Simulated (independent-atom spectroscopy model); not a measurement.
**X-ray reflectivity of Ni / ZrN / Ga₂O₃ / HfO₂ / SiC**

Calculated: specular X-ray reflectivity by Parratt recursion with Névot-Croce roughness and Henke factors; no beam divergence or background; θ is the grazing angle of incidence, not 2θ. Photon energy 6930.3 eV; layers from the top.

```tsv
layer	density (g/cm³)	thickness (nm)	roughness of its top (nm)
Ni	8.15	39.8	0.34
ZrN	6.67	7.08	0.99
Ga₂O₃	5.32	46.1	0.77
HfO₂	8.63	8.91	0.29
SiC	3.21	substrate	0.97
```

```tsv
θ (°)	log₁₀ R
0.06	0.00
0.07	0.00
0.08	0.00
0.09	0.00
0.1	-0.01
0.11	-0.01
0.12	-0.01
0.13	-0.01
0.14	-0.01
0.15	-0.01
0.16	-0.01
0.17	-0.01
0.18	-0.01
0.19	-0.01
0.2	-0.01
0.21	-0.01
0.22	-0.01
0.23	-0.01
0.24	-0.01
0.25	-0.01
0.26	-0.02
0.27	-0.02
0.28	-0.02
0.29	-0.02
0.3	-0.02
0.31	-0.02
0.32	-0.02
0.33	-0.02
0.34	-0.03
0.35	-0.03
0.36	-0.03
0.37	-0.03
0.38	-0.03
0.39	-0.04
0.4	-0.04
0.41	-0.05
0.42	-0.05
0.43	-0.06
0.44	-0.08
0.45	-0.12
```

Away from its ends the grid shows no minima deeper than 0.02 in log₁₀ R, and log₁₀ R is -0.1 at 0.45°.
